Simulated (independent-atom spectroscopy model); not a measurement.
**Electron backscattering and penetration of Zn₃CuP₂O₉**

Material: Zn₃CuP₂O₉, density 4.463 g/cm³ (from a DFT-relaxed cell). Monte Carlo simulation with 6000 electron tracks, free-atom Dirac elastic cross sections and the Joy-Luo stopping power; no straggling, secondaries or channelling.

Input settings:

```yaml
task: "sem"
elements: ["Zn", "Cu", "P", "O"]
counts: [3, 1, 2, 9]
density: 4.463   # g/cm^3
beam_energy: [7, 15, 50]   # keV
tilt: 0   # deg
```

Beam tilt 0° from the normal.

| beam (keV) | backscatter coefficient | mean exit energy / beam energy | depth holding 99 % of tracks (nm) | median deposition depth (nm) | radius holding 90 % of exits (nm) |
| --- | --- | --- | --- | --- | --- |
| 7 | 0.23 | 0.64 | 340 | 110 | 200 |
| 15 | 0.21 | 0.64 | 1200 | 420 | 720 |
| 50 | 0.21 | 0.64 | 9500 | 3300 | 5600 |

Run: 1.6 s of CPU time on 1 thread of Intel(R) Xeon(R) Processor @ 2.60GHz (shared host), peak memory 0.87 GiB.
